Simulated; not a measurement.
SrCaI4:
```xyz
6
Lattice="7.0653 0.0000 0.0000 0.0000 4.6203 0.0000 -0.0267 0.0000 8.0423" Properties=species:S:1:pos:R:3 pbc="T T T"
Sr     0.0000     0.0000     0.0000
Ca    -0.0133     2.3102     4.0211
I      1.7454     0.0000     2.7749
I      5.2932     0.0000     5.2674
I      1.7894     2.3102     6.6035
I      5.2493     2.3102     1.4388
```

Relaxed with r²SCAN+D4.

Give charges and volumes of the independent atoms from Bader basins, with the unnamed program at the r²SCAN+D4 level (PAW).



| atom | Bader charge (e) | Bader volume (Å³) |
|---|---|---|
| Sr1 | +1.54 | 20.4 |
| Ca2 | +1.53 | 14.8 |
| I3 | -0.77 | 55.4 |
| I5 | -0.77 | 56.0 |

Space group P2/m. The first step of the workflow began from a Materials Project structure, measured or hypothetical; the Crystallography Open Database copy checked does not list it. With Sr and Ca taken as one species the cell has the higher symmetry P-3m1, so it may be an ordered model of a mixed-site phase. Whether it is the stable phase at ambient conditions was not checked. Symmetry was held in the r²SCAN+D4 relaxation; whether a distortion lowers the energy is not shown. Spin–orbit coupling is left out wherever it is not named.

Potentials: the later of the program's two PAW sets.
